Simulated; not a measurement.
**Profile along the Ti–O line in CaTiO3 (cubic perovskite)**

CaTiO$_{3}$ (cubic perovskite)

```yaml
crystal:
  lattice:
    - [3.88239, 0.00000, 0.00000]
    - [0.00000, 3.88239, 0.00000]
    - [0.00000, 0.00000, 3.88239]
  atoms:
    - { symbol: Ca, position: [0.00000, 0.00000, 0.00000] }
    - { symbol: Ti, position: [0.50000, 0.50000, 0.50000] }
    - { symbol: O, position: [0.00000, 0.50000, 0.50000] }
    - { symbol: O, position: [0.50000, 0.50000, 0.00000] }
    - { symbol: O, position: [0.50000, 0.00000, 0.50000] }
```

Fields along a shortest Ti–O line of a {110} plane (1.94 Å), from Ti to O, interpolated on the slice's grid (step about 0.3 Å). Calculation: PBE (plane waves to 420 eV, PAW, scalar-relativistic). k mesh 9×9×9. Inside the PAW spheres the values are not all-electron values, and peaks at nuclei hang on which shells count as valence. CaTiO3 is run without spin polarisation. CaTiO3 was relaxed with its symmetry unable to fall. The PAW data are the program's earlier set. This is a high-temperature form of CaTiO3.

```csv
distance from Ti (Å),valence electron density (e/Å³),electron localisation function
0.00,12.07,x
0.10,11.78,x
0.19,10.91,x
0.29,9.52,x
0.39,7.74,x
0.48,5.69,0.75
0.58,3.67,0.71
0.68,2.13,0.53
0.78,1.27,0.34
0.87,0.89,0.24
0.97,0.78,0.28
1.07,0.83,0.40
1.16,1.05,0.56
1.26,1.48,0.70
1.36,2.21,0.80
1.46,3.28,0.81
1.55,4.66,x
1.65,6.18,x
1.75,7.52,x
1.84,8.42,x
1.94,8.73,x
```

x: too close to a nucleus for the ELF to mean much.

Density on the Ti–O line (1.94 Å) at its midpoint: 0.78 e/Å³. ELF at that point: 0.3.
